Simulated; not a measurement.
Fe: cubic, a = 4.8729 Å, b = 4.8729 Å, c = 4.8729 Å, α = 90.00°, β = 90.00°, γ = 90.00°.

Problem. Give the spacings of the planes (121) and (132) and the angle between them.

Solution. d(121) = 1.989 Å, d(132) = 1.302 Å, angle between normals 10.9°; both lie in the zone [1 -1 1].

Problem. Compute d for (223) and (313) and their interplanar angle.

Solution. d(223) = 1.182 Å, d(313) = 1.118 Å, angle between normals 18.9°; both lie in the zone [3 3 -4].

Problem. Compute d for (1 -1 2) and (122) and their interplanar angle.

Solution. d(1 -1 2) = 1.989 Å, d(122) = 1.624 Å, angle between normals 65.9°; both lie in the zone [-2 0 1].

Relaxed structure: PBE, not spin-polarised, no dispersion term. The cell is a decorated prototype, which may or may not be a known phase. Analysis: spglib and pymatgen, 0.01 Å.
